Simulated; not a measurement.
In HSE06 (plane waves, PAW), ZnTe in the wurtzite structure (P6_3mc) relaxes to a = 4.337 Å, c = 7.132 Å. Zn has 4 nearest neighbours from 2.66 Å (tetrahedral); Te has 4 nearest neighbours from 2.66 Å (tetrahedral).

It is gapped at this level: 2.18 eV (direct). The valence maximum lies at Γ and the conduction minimum at Γ.

An equation-of-state fit gives a bulk modulus of 47.2 GPa. Bader charges are Zn +0.65, Te -0.65 e.

A made-up cell: these elements were put on the sites of a structure type; the Crystallography Open Database files this formula in space group No. 186, but the cells were not matched. It is not the phase usual at ambient conditions (space group No. 216). Symmetry was held in the HSE06 relaxation; its stability against distortions is not shown here. The hybrid was solved on a coarse mesh, the path and, where they were found, the r²SCAN edge points; its band edges are the extreme levels among these. Spin–orbit coupling is left out wherever it is not named.

Potentials: the later of the program's two PAW sets.
